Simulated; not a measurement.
C2Si:
```
CELL_PARAMETERS angstrom
      4.40911     0.00000     0.00000
      0.00000     4.40911     0.00000
      0.00000     0.00000    29.00000
ATOMIC_POSITIONS crystal
  Si 0.00000 0.00000 0.50000
  Si 0.50000 0.50000 0.50000
  C  0.10907 0.60907 0.52283
  C  0.89093 0.39093 0.52283
  C  0.60907 0.89093 0.47717
  C  0.39093 0.10907 0.47717
```
The layer is periodic in x and y and isolated along z.

In-plane strain on the PBE-relaxed layer, atoms relaxed; PBE (plane waves, PAW). Band edges on the k-mesh, from the upper vacuum level. Strained cells keep their symmetry and size, so buckling under compression is not allowed; words on stability below refer to the unstrained layer.

```csv
strain x / y (%),ΔE (meV/atom),tension xx (N/m),tension yy (N/m),thickness (Å),VBM (eV),CBM (eV)
-4 / -4,(withheld),(withheld),(withheld),(withheld),(withheld),(withheld)
-2 / -2,11.8,-2.99,-2.99,1.41,-5.16,-4.02
-1 / 0,1.4,-1.40,-0.05,1.35,-5.25,-3.92
0 / 0,0.0,0.00,0.00,1.32,-5.28,-3.89
1 / 0,1.4,1.38,0.04,1.30,-5.31,-3.86
2 / 2,11.5,2.75,2.75,1.24,-5.22,-3.78
4 / 4,(withheld),(withheld),(withheld),(withheld),(withheld),(withheld)
```

Problem. Some entries are withheld; supply them.

Solution. 
- -4 / -4, ΔE (meV/atom): 47.6
- -4 / -4, tension xx (N/m): -6.18
- -4 / -4, tension yy (N/m): -6.18
- -4 / -4, thickness (Å): 1.51
- -4 / -4, VBM (eV): -5.00
- -4 / -4, CBM (eV): -4.15
- 4 / 4, ΔE (meV/atom): 45.0
- 4 / 4, tension xx (N/m): 5.24
- 4 / 4, tension yy (N/m): 5.24
- 4 / 4, thickness (Å): 1.16
- 4 / 4, VBM (eV): -5.02
- 4 / 4, CBM (eV): -3.70

Space group P-42_1m (buckled pentagonal (penta-graphene)-type). The layer was typed in or built on a layer type; whether it exists free-standing was not checked. Symmetry was held in the PBE relaxation; its stability against distortions is not shown here.

Potentials: the later of the program's two PAW sets.

Edges and masses are those of Kohn–Sham bands, whose gap is no quasiparticle gap.
